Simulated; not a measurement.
# ScBeNO, first-principles data

ScBeNO:
```cif
data_BeNOSc
_chemical_formula_sum 'Sc1 Be1 O1 N1'
_space_group_name_H-M_alt 'P 1'
_space_group_IT_number 1
_cell_length_a 3.24941
_cell_length_b 3.24941
_cell_length_c 4.85319
_cell_angle_alpha 90.000
_cell_angle_beta 90.000
_cell_angle_gamma 120.000
loop_
_space_group_symop_operation_xyz
  'x, y, z'
loop_
_atom_site_label
_atom_site_type_symbol
_atom_site_fract_x
_atom_site_fract_y
_atom_site_fract_z
_atom_site_occupancy
Sc1 Sc 0.33333 0.66667 0.51773 1
Be1 Be 0.66667 0.33333 0.98595 1
O1 O 0.33333 0.66667 0.09245 1
N1 N 0.66667 0.33333 0.65386 1
```

Space group P3m1 (No. 156); conventional cell a = b = 3.2494 Å, c = 4.8532 Å, α = β = 90.00°, γ = 120.00°.

Method: the unnamed program at the PBE+D3(BJ) level (PAW). Structure relaxed to zero pressure with the same functional. Other levels are named where they apply.

Cell and energy:

```json
{
 "volume_per_atom": "11.09 Å³",
 "density": "3.14 g/cm³",
 "Formation energy from the elements (no fitted shifts)": "-1.84 eV/atom"
}
```

Electronic structure:

```json
{
 "band_gap": "3.11 eV (indirect)",
 "valence_band_maximum": "at H",
 "conduction_band_minimum": "at Γ",
 "smallest_direct_gap_on_the_standard_path": "3.43 eV",
 "electron_effective_mass": "0.38, 0.38, 0.62 mₑ (principal values)"
}
```

Mechanics:

```json
{
 "Bulk modulus (Birch–Murnaghan fit)": "140 GPa",
 "Pressure derivative B′": "3.5"
}
```

The start of the workflow was typed in or built on a structure type; neither database checked (COD, Materials Project) lists it. Whether it is the stable phase at ambient conditions was not checked. Symmetry was held in the PBE+D3(BJ) relaxation; whether a distortion lowers the energy is not shown. No spin polarisation was allowed. The volume moved by -22 % from the start of the relaxation. The references are the lowest solids computed at this level, not always the standard phases (solids in place of the gases).

Potentials: the earlier of the program's two PAW sets.
